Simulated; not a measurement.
# Computed properties of Ge3N4

Ge$_{3}$N$_{4}$:
Space group Fd-3m, origin choice 1 (No. 227); a = b = c = 8.2154 Å, α = β = γ = 90.00°

```tsv
atom	site	symmetry	x	y	z
Ge	16c	.-3m	0.1250	0.1250	0.1250
Ge	8b	-43m	0.5000	0.5000	0.5000
N	32e	.3m	0.3669	0.3669	0.3669
```
(The calculation used a cell of 14 atoms; values per cell refer to that cell.)

Space group Fd-3m (No. 227); conventional cell a = b = c = 8.2154 Å, α = β = γ = 90.00°.

Method: r²SCAN in a plane-wave PAW code. Structure relaxed to zero pressure with the same functional. Other levels are named where they apply.

**Cell and energy**

- Volume per atom = 9.90 Å³
- Density = 6.56 g/cm³
- Formation energy from the elements (no fitted shifts) = -0.048 eV/atom

**Electronic structure**

- Band gap: 2.68 eV (smallest direct gap 2.71 eV)
- Valence-band maximum: on the K–Γ line, 26 % of the way from K
- Conduction-band minimum: at Γ
- Electron effective mass, band 1 of 3 at the edge: 0.70 along [100], 0.53 along [110], 0.49 along [111] (mₑ)
- Electron effective mass, band 2 of 3 at the edge: 0.31 along [100], 0.36 along [110], 0.34 along [111] (mₑ)
- Electron effective mass, band 3 of 3 at the edge: 0.31 along [100], 0.31 along [110], 0.34 along [111] (mₑ)
- Electron effective mass with spin–orbit coupling: 0.39 mₑ (isotropic)
- Hole effective mass: 0.39, 2.4, 3.1 mₑ (principal values)
- Hole effective mass with spin–orbit coupling: 0.39, 2.4, 3.1 mₑ (principal values)
- HSE06 gap on the r²SCAN cell: 3.44 eV
- Gap with spin–orbit coupling: 2.66 eV

**Mechanics**

- Bulk modulus (Birch–Murnaghan fit) = 246 GPa
- Pressure derivative B′ = 4.7
- Elastic constants (relaxed ions, GPa) = C11 = 404, C12 = 169, C44 = 244
- Mechanical stability = stable (all eigenvalues of C positive)
- Hill bulk and shear moduli = 247 and 182 GPa
- Young's modulus = 438 GPa
- Poisson's ratio = 0.20
- Debye temperature from the elastic constants = 806 K

**Phonons**

Highest zone-centre frequency (without LO–TO term): 853 cm⁻¹
Zone-centre stability: no imaginary mode at Γ

**Charges**

- Bader charges = Ge +2.07 to +2.22, N -1.63 e

The cell was relaxed with r²SCAN under the symmetry of its start. The references are the lowest solids computed at this level, not always the standard phases (solids in place of the gases). Scalar-relativistic: spin–orbit coupling is off unless named, which matters more the heavier the elements.

Potentials: the later of the program's two PAW sets.
